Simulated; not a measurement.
MgZn$_{2}$O$_{3}$:
```
MgZn2O3
1.0
    2.97170     0.00000     0.00000
   -1.48585     2.57357     0.00000
    0.00000     0.00000     7.24111
Mg Zn O
1 2 3
Direct
  0.00000   0.00000   0.00000
  0.33333   0.66667   0.66840
  0.66667   0.33333   0.33160
  0.33333   0.66667   0.16175
  0.66667   0.33333   0.83825
  0.00000   0.00000   0.50000
```

Cartesian axes are those of the cell as given.

Give the high-frequency dielectric tensor and the Born effective charge tensors of the independent atoms from DFPT, LDA (plane waves, PAW).


ε∞:
```
4.44  0.00  0.00
0.00  4.44  0.00
0.00  0.00  4.32
```
Z* of atom 1 (Mg), rows: field, columns: displacement, in e:
```
2.00  0.00  0.00
0.00  2.00  0.00
0.00  0.00  2.52
```
Z* of atom 2 (Zn), rows: field, columns: displacement, in e:
```
2.38  0.00  0.00
0.00  2.38  0.00
0.00  0.00  2.06
```
Z* of atom 4 (O), rows: field, columns: displacement, in e:
```
-2.17   0.00   0.00
 0.00  -2.17   0.00
 0.00   0.00  -2.32
```
Z* of atom 6 (O), rows: field, columns: displacement, in e:
```
-2.41   0.00   0.00
 0.00  -2.41   0.00
 0.00   0.00  -2.00
```


Space group P-3m1. The workflow started from a Materials Project entry (that database holds measured and hypothetical structures alike); the Crystallography Open Database copy checked does not list it. With Mg and Zn taken as one species the cell has the higher symmetry Fm-3m, so it may be an ordered model of a mixed-site phase. Its standing as an ambient phase is unchecked. The cell was relaxed with LDA under the symmetry of its start; phonons on a q-mesh show no instability.

Potentials: the later of the program's two PAW sets.
